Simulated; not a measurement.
**Polymorphs of Ti2Al3Ru**

Theory: DFT PBE, scalar-relativistic, plane waves, PAW. All cells share a 420 eV cutoff and Γ-centred k meshes spaced at most about 0.3 Å⁻¹ (about 0.25 or finer for metals, 2π included). Spin is collinear in cells that carry moments; the others ran without spin or lost their moments.

Formation energies are uncorrected and refer to the elements' standard structures at the same level.

All energies are static (0 K, no zero-point motion). Only the structures computed here compete, so a lower one can exist. The magnetic state reached may not be the lowest.

Invented guesses were relaxed alike, and ends that match in structure, energy and magnetic state were merged. ΔE counts from the first row. Coordination counts all near atoms (those within 1.25 times the shortest distance at each site; a plus sign parts nearer from farther groups; a slash parts the counts of unlike sites). The ends were matched against large subsets of the Crystallography Open Database and the Materials Project, so a missing match doesn't prove that a structure is unreported.

| # | reached from | type and space group | atoms | Å³/atom | coordination | ΔE (meV/atom) | gap on mesh (eV) | moments | in databases |
| --- | --- | --- | --- | --- | --- | --- | --- | --- | --- |
| 1 | GdCo3B2 type (P6/mmm) | P6/mmm (No. 191) | 6 | 17.0 | Ti 12, Al 8, Ru 6+12 | 0 | 0.00 | none | no match |
| 2 | random cell | P6/mmm (No. 191) | 6 | 27.6 | Ti 1+1, Al 2/6, Ru 2+6 | 541 | 0.00 | parallel, 0.6 μB | no match |
| 3 | random cell | Cmmm (No. 65) | 6 | 22.0 | Ti 6, Al 4, Ru 4 | 576 | 0.00 | none | no match |
| 4 | random cell | P6/mmm (No. 191) | 6 | 29.0 | Ti 6, Al 2/8, Ru 2 | 1189 | 0.00 | parallel, 1.8 μB | no match |

The lowest: Space group P6/mmm (No. 191), hexagonal, a = 5.065 Å, c = 4.592 Å. Ti is surrounded by 6 Al at 2.72 Å, 3 Ti at 2.92 Å and 3 Ru at 2.92 Å; Al is surrounded by 4 Al at 2.53 Å and 4 Ti at 2.72 Å; Ru has 6 Ti at 2.92 Å and 12 Al at 3.42 Å. Its energy over the elements is +0.16 eV/atom. The separate elements lie lower, so it is unstable against them. An observed structure of this formula, if there is one, may be missing.

```
CELL_PARAMETERS angstrom
5.06471 0.00000 0.00000
-2.53235 4.38617 0.00000
0.00000 0.00000 4.59247
ATOMIC_POSITIONS crystal
Ti 0.33333 0.66667 0.00000
Ti 0.66667 0.33333 0.00000
Al 0.50000 0.00000 0.50000
Al 0.50000 0.50000 0.50000
Al 0.00000 0.50000 0.50000
Ru 0.00000 0.00000 0.00000
```

The second: Space group P6/mmm (No. 191), hexagonal, a = 4.373 Å, c = 10.010 Å. Al on a site of symmetry -6m2 has 3 Al at 2.52 Å and 3 Ru at 2.52 Å; Al on a site of symmetry 6/mmm has 2 Ti at 2.75 Å; around Ti lie 1 Ru at 2.26 Å and 1 Al at 2.75 Å; around Ru lie 2 Ti at 2.26 Å and 6 Al at 2.52 Å. Counting all near atoms, the first has Ti 12, Al 8, Ru 6+12 and the second has Ti 1+1, Al 2/6, Ru 2+6. Cells relaxed within their symmetry can be saddle points. Some structure types and database cells were kept out of the candidates from the start, so a known form may be missing.
